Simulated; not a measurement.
Problem. Free-standing sheets of As, P2/m layer and SrZr2O5, perovskite (001) sheet AB2X5 layer are relaxed with the unnamed program at the r²SCAN+D4 level (PAW). Aligned at the vacuum level, what band offsets and what type of junction result?

Solution. As: VBM -5.12, CBM -4.89 eV; SrZr2O5: VBM -4.35, CBM -1.17 eV. Valence offset 0.77 eV (SrZr2O5 higher), conduction offset 3.72 eV (As lower): type III (broken gap).

Natural alignment of Kohn–Sham levels: no interface dipole, strain or quasiparticle shift.

All cells were relaxed under the symmetry of their starts (and spin orders); stability against distortions was not tested throughout. Rows with no word on spin ran without spin polarisation. Scalar-relativistic: spin–orbit coupling is off unless named, which matters more the heavier the elements. Constructed layers (a layer type filled with these elements): As, P2/m layer; SrZr2O5, perovskite (001) sheet AB2X5 layer.

Potentials: the later of the program's two PAW sets.
